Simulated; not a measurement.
## Calculated field gradients at the nuclei for CoPtO2

The cell is a computed structure from the Materials Project (it need not be an observed phase).

```
Co Pt O
1.0
     1.41227    0.81537    5.93939
    -1.41227    0.81537    5.93939
     0.00000   -1.63075    5.93939
Co Pt O
1 1 2
Direct
  0.50000 0.50000 0.50000
  0.00000 0.00000 0.00000
  0.88776 0.88776 0.88776
  0.11224 0.11224 0.11224
```

Atom numbers follow the list; atoms alike are taken as one site, whose name carries the number of the first.

The numbers come from a DFT calculation (PBE, plane waves and PAW, scalar-relativistic, collinear spin, 420 eV cutoff, Γ-centred 13×13×13 k-points, Fermi–Dirac smearing 0.05 eV). Start moments as typed (μB): 3 on each Co, none on the rest.

Conventions: |V_zz| ≥ |V_yy| ≥ |V_xx|, η = (V_xx − V_yy)/V_zz, C_Q = eQV_zz/h. Directions are in the Cartesian axes of the cell vectors above, for the atom listed; none is given where the gradient is under 0.02 or η is above 0.95.

Q: Give the quadrupolar parameters of the distinct sites.

A: 

| site | first atom | first shell | V_zz (10²¹ V/m²) | η | direction of V_zz (x, y, z) |
| --- | --- | --- | --- | --- | --- |
| Co | 1 | 6 O at 1.90 Å | 1.73 | 0.00 | 0.00 0.00 1.00 |
| Pt | 2 | 2 O at 2.00 Å, angle 180° | 11.68 | 0.00 | 0.00 0.00 1.00 |
| O | 3 | 3 Co at 1.90 Å, 1 Pt at 2.00 Å | 4.70 | 0.00 | 0.00 0.00 1.00 |

An axis of threefold or higher order runs through Co, Pt and O, so V_zz lies along it and η is zero.

At this cell the PBE pressure is 6 GPa, so with PBE the cell would grow if it were relaxed. The entry's cell may itself be off. The run finds no gap above 0.1 eV (a metal, or nearly one), so the gradients can move by 10 % or more with the k-mesh. Spin–orbit coupling is left out, which by the program's warning shifts gradients at and beside heavy atoms such as Pt by some per cent, and by up to a factor of two. Semilocal functionals can leave a metal where correlation in the d or f shell opens a gap in the real compound, and that would change the values at and beside Co. With these PAW files V_zz is typically within 2 to 3 % of all-electron values, but misses above 10 % occur on Co. The start moments die out, and the run ends without spin.

The run took 67 s of wall time (67 s of CPU time) and 0.72 GiB at its peak, on 1 thread of Arm Neoverse V1 (aarch64; 8 cores open to the job, memory cap 3.0 GiB, no GPU), a shared host with a load of 0.5 a core.
